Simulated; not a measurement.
Mg$_{2}$Sn:
Space group Fm-3m (No. 225); a = b = c = 6.7607 Å, α = β = γ = 90.00°

```tsv
atom	site	symmetry	x	y	z
Sn	4a	m-3m	0.0000	0.0000	0.0000
Mg	8c	-43m	0.2500	0.2500	0.2500
```
(The calculation used a cell of 3 atoms; values per cell refer to that cell.)

Relaxed with r²SCAN.

### Question
Decompose the optical modes at the zone centre into irreducible representations, and say which are infrared and Raman allowed.

### Answer
Point group m-3m: Γ_opt = T1u + T2g. Infrared: T1u. Raman: T2g.

### Question
Assign frequencies (DFPT, r²SCAN (plane waves, PAW); without the LO–TO term).

### Answer
T1u 193, T2g 225 cm⁻¹.

The cell was relaxed with r²SCAN under the symmetry of its start; of distortions, only those at the zone centre were tested. Spin–orbit coupling is left out wherever it is not named.

Potentials: the later of the program's two PAW sets.
